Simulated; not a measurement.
## Heated and quenched cell Si32C32

Method: DFT, PBEsol, PAW, plane waves.

Command (of this form; memory limits and the device number are left out):

```sh
dft run in.yaml --threads 2 --pin off --runs-dir r --events-out ev --progress --plain --backend cuda
```

The input less its lattice and atoms:

```yaml
accuracy: low
kpoints:
  mp_grid: { grid: [1, 1, 1] }
hamiltonian:
  xc: pbesol
scf:
  occupations: { method: fermi_dirac, width: 0.1 }
md:
  ensemble: nvt_langevin
  timestep: 2.5
  n_steps: 500
  temperature: 5000
  temperature_schedule: [{ n_steps: 240, end_temperature: 5000 }, { n_steps: 260, end_temperature: 300 }]
  friction: 0.02
  initial_velocities: maxwell_boltzmann
  seed: 1
```

Start:

```
Si C
1.0
     9.01869    0.00000    0.00000
     0.00000    9.01869    0.00000
     0.00000    0.00000    9.01869
Si C
32 32
Direct
  0.00008 0.99482 0.01134
  0.97565 0.01297 0.50627
  0.02468 0.51687 0.98344
  0.04351 0.51424 0.50373
  0.49944 0.98461 0.98388
  0.49382 0.98213 0.48023
  0.51052 0.50905 0.01254
  0.48908 0.50151 0.52923
  0.26185 0.26628 0.00226
  0.24026 0.23087 0.49144
  0.26637 0.73995 0.01334
  0.25354 0.72689 0.48820
  0.76525 0.29068 0.98134
  0.75379 0.26859 0.46859
  0.74641 0.73447 0.99598
  0.75958 0.80575 0.50318
  0.24186 0.99995 0.26142
  0.25107 0.99169 0.75301
  0.23366 0.52638 0.28461
  0.21755 0.48468 0.74832
  0.73146 0.98965 0.24034
  0.75275 0.98396 0.73761
  0.73474 0.47553 0.25437
  0.76347 0.50645 0.74846
  0.00556 0.25002 0.23181
  0.02293 0.29083 0.75375
  0.01444 0.72225 0.24347
  0.99356 0.72607 0.73692
  0.49975 0.28541 0.28639
  0.48752 0.25686 0.73511
  0.52099 0.74043 0.25558
  0.49628 0.74292 0.74041
  0.13481 0.11607 0.12921
  0.12694 0.12056 0.64005
  0.13271 0.63688 0.14150
  0.11560 0.60616 0.63998
  0.65450 0.12981 0.13034
  0.64919 0.13339 0.63540
  0.64010 0.61787 0.12111
  0.60641 0.62935 0.61098
  0.37033 0.37996 0.11409
  0.35881 0.39041 0.61464
  0.35100 0.86736 0.11618
  0.36168 0.84273 0.62515
  0.86871 0.39384 0.12174
  0.88205 0.38943 0.60930
  0.86994 0.88807 0.15064
  0.86517 0.88975 0.60655
  0.38433 0.13526 0.36630
  0.38927 0.11457 0.88194
  0.36551 0.62318 0.35874
  0.38362 0.64457 0.87683
  0.87743 0.10749 0.38587
  0.86770 0.12515 0.84349
  0.87096 0.61872 0.39210
  0.85407 0.64777 0.85833
  0.14949 0.37829 0.35061
  0.14865 0.37822 0.85267
  0.14698 0.87447 0.38284
  0.13752 0.85076 0.89182
  0.66709 0.37816 0.36118
  0.63256 0.37870 0.87912
  0.62256 0.88372 0.41736
  0.61236 0.85247 0.87854
```

Some of the steps:

```tsv
step	free energy without the kinetic part, less step 19 (eV)	temperature (K)	largest force component (eV/Å)
19	0.000	4510	7.70
39	7.465	5024	7.71
59	8.894	4363	7.22
79	-2.518	4732	8.40
99	4.585	4439	7.00
119	10.525	4783	8.69
139	7.848	4401	6.25
159	5.864	4273	6.06
179	11.411	4478	6.90
199	21.961	4683	8.17
219	28.921	4971	7.67
239	42.068	4720	13.09
259	46.794	4189	7.83
279	43.951	4110	11.32
299	42.325	4863	11.63
319	35.590	4338	8.31
339	30.338	4282	7.23
359	33.364	2903	7.13
379	21.590	2928	5.89
399	18.386	2371	7.25
419	13.084	2241	7.28
439	6.480	2112	10.84
459	4.528	1383	6.93
479	0.668	1013	3.52
499	-4.544	739	4.22
```

Structure at step 259 of the program's count:

```
Si C
1.0
     9.01869    0.00000    0.00000
     0.00000    9.01869    0.00000
     0.00000    0.00000    9.01869
Si C
32 32
Direct
  0.13653 0.08886 0.01741
  0.04266 0.93183 0.55131
  0.91671 0.59309 0.06783
  0.07242 0.57772 0.68326
  0.40095 0.03261 0.06156
  0.40255 0.14159 0.44559
  0.39451 0.51347 0.11261
  0.47104 0.53504 0.59072
  0.19229 0.30993 0.05924
  0.16263 0.17587 0.41487
  0.24579 0.77588 0.01278
  0.35868 0.77001 0.55063
  0.69216 0.26794 0.95190
  0.81614 0.36551 0.48203
  0.56193 0.74897 0.98819
  0.74681 0.76522 0.55831
  0.27731 0.95890 0.33102
  0.22671 0.04994 0.79444
  0.15506 0.47681 0.30794
  0.35627 0.47141 0.86717
  0.69562 0.03566 0.13837
  0.66262 0.03766 0.74595
  0.61919 0.56384 0.08304
  0.70726 0.46717 0.73370
  0.92111 0.24846 0.26048
  0.88359 0.19740 0.67516
  0.93633 0.75738 0.25725
  0.86939 0.86874 0.86692
  0.57472 0.32167 0.25776
  0.44729 0.27748 0.69058
  0.34024 0.74275 0.29410
  0.47419 0.85257 0.77808
  0.00746 0.19928 0.09153
  0.07654 0.16303 0.69246
  0.11817 0.67296 0.17559
  0.19865 0.72655 0.73045
  0.51035 0.11352 0.20453
  0.69746 0.23792 0.75848
  0.54139 0.64372 0.29468
  0.61356 0.69017 0.66371
  0.30830 0.37039 0.21071
  0.23072 0.43917 0.62701
  0.21411 0.96729 0.12954
  0.49814 0.93722 0.60910
  0.75485 0.34660 0.15213
  0.01200 0.51256 0.84248
  0.76045 0.84867 0.07184
  0.83991 0.97709 0.69123
  0.14084 0.30507 0.63322
  0.30950 0.17467 0.93570
  0.10870 0.41475 0.53314
  0.40482 0.68315 0.89125
  0.85150 0.07389 0.29020
  0.90939 0.13158 0.97604
  0.88388 0.72135 0.45779
  0.72043 0.56642 0.91757
  0.92813 0.47985 0.39122
  0.08540 0.40649 0.90619
  0.94899 0.97383 0.29682
  0.07936 0.87044 0.89683
  0.59551 0.44947 0.42763
  0.57987 0.40269 0.95661
  0.50762 0.68635 0.41716
  0.52270 0.94548 0.92256
```

End:

```
Si C
1.0
     9.01869    0.00000    0.00000
     0.00000    9.01869    0.00000
     0.00000    0.00000    9.01869
Si C
32 32
Direct
  0.20026 0.93500 0.02380
  0.85655 0.81146 0.51177
  0.09719 0.56051 0.89450
  0.17834 0.69910 0.61210
  0.53985 0.86735 0.14729
  0.59392 0.00224 0.36608
  0.55092 0.41985 0.11818
  0.31417 0.47840 0.53770
  0.20177 0.38007 0.08365
  0.23127 0.12553 0.46287
  0.36115 0.65153 0.26861
  0.40969 0.85019 0.62047
  0.46919 0.17800 0.91817
  0.76884 0.24045 0.33860
  0.72890 0.68340 0.03847
  0.59040 0.52785 0.55162
  0.20966 0.88091 0.32154
  0.23017 0.01278 0.73959
  0.04054 0.63997 0.26180
  0.50691 0.58593 0.78800
  0.71437 0.08409 0.08070
  0.72703 0.05174 0.75757
  0.86555 0.42858 0.10443
  0.76051 0.42009 0.87467
  0.04160 0.18699 0.16731
  0.97342 0.13036 0.55936
  0.90436 0.87756 0.25300
  0.93654 0.89256 0.82113
  0.41003 0.22933 0.27748
  0.64263 0.28715 0.57612
  0.63398 0.64362 0.29096
  0.46194 0.86962 0.89304
  0.91329 0.17700 0.00013
  0.06849 0.15096 0.75567
  0.05118 0.52701 0.09686
  0.19564 0.70771 0.80370
  0.52839 0.21352 0.11704
  0.64086 0.24751 0.78290
  0.70899 0.44676 0.25497
  0.67152 0.73836 0.76484
  0.36476 0.43813 0.19389
  0.25369 0.28965 0.61377
  0.31654 0.80849 0.14389
  0.66724 0.72597 0.46391
  0.84766 0.28769 0.52847
  0.92173 0.53679 0.64550
  0.81946 0.71189 0.82977
  0.87058 0.96711 0.62400
  0.17269 0.28262 0.75353
  0.34482 0.03373 0.89747
  0.97664 0.66195 0.55662
  0.36216 0.73103 0.79785
  0.77453 0.04347 0.28271
  0.97223 0.11846 0.87748
  0.98615 0.54333 0.42836
  0.90841 0.55291 0.80220
  0.92023 0.43408 0.52724
  0.17731 0.36829 0.88114
  0.06928 0.98221 0.18942
  0.13385 0.85121 0.85316
  0.54770 0.19203 0.43460
  0.60116 0.53471 0.95319
  0.54684 0.82780 0.47339
  0.61776 0.88874 0.74462
```

The run ended as planned.

Time: 19 min of wall time on one NVIDIA H100 with 2 processor threads, on a host shared with other runs; peak host memory 1.2 GiB.
